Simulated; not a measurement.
SrPt3P (space group P4/nmm)

```xyz
10
Lattice="5.8788 0.0000 0.0000 0.0000 5.8788 0.0000 0.0000 0.0000 5.4457" Properties=species:S:1:pos:R:3 pbc="T T T"
Pt     0.0000     2.9394     0.7459
Pt     2.9394     0.0000     4.6999
Pt     1.4697     1.4697     2.7229
Pt     1.4697     4.4091     2.7229
Pt     4.4091     4.4091     2.7229
Pt     4.4091     1.4697     2.7229
Sr     0.0000     0.0000     0.0000
Sr     2.9394     2.9394     0.0000
P      0.0000     2.9394     3.9390
P      2.9394     0.0000     1.5068
```

The atoms are displaced by Q × the pattern below (from a DFPT mode at Γ, largest move 1; Q in Å), at fixed cell. It is one choice among 2 degenerate patterns.

| atom | x | y | z |
|---|---|---|---|
| Pt1 | 0.000 | -0.007 | 0.000 |
| Pt2 | 0.000 | -0.007 | 0.000 |
| Pt3 | -0.107 | 0.065 | 0.013 |
| Pt4 | 0.107 | 0.065 | -0.013 |
| Pt5 | -0.107 | 0.065 | -0.013 |
| Pt6 | 0.107 | 0.065 | 0.013 |
| Sr7 | 0.000 | 0.081 | 0.000 |
| Sr8 | 0.000 | 0.081 | 0.000 |
| P9 | 0.000 | -1.000 | 0.000 |
| P10 | 0.000 | -1.000 | 0.000 |

Calculation: PBE (plane waves to 420 eV, PAW, scalar-relativistic). k mesh 8×8×9 (Γ-centred), Fermi-Dirac smearing 0.05 eV. With partly filled bands, energies and forces of such displacements shift with the k mesh and the smearing. Spin-orbit coupling is left out, though Pt is heavy. SrPt3P is run without spin polarisation. SrPt3P is a known superconductor with this tetragonal antiperovskite structure; the cell here is a computed one, not a measured one. SrPt3P was relaxed with its symmetry unable to fall.

At one point of the scan the forces (eV/Å) are:

```
atom      Fx      Fy      Fz
----  ------  ------  ------
Pt1    0.000   0.066  -0.086
Pt2    0.000   0.066   0.086
Pt3    1.053  -0.662  -0.195
Pt4   -1.053  -0.662   0.195
Pt5    1.053  -0.662   0.195
Pt6   -1.053  -0.662  -0.195
Sr7    0.000  -0.364   0.066
Sr8    0.000  -0.364  -0.066
P9     0.000   1.623   0.478
P10    0.000   1.623  -0.478
```

Which point is it?
A. Q = 0.187 Å
B. Q = 0.093 Å
C. Q = 0.280 Å
D. Q = 0.140 Å

A, Q = 0.187 Å

(For displaced atoms, the force is minus the slope of the energy, and its curvature is a force constant, which sets phonon frequencies.)
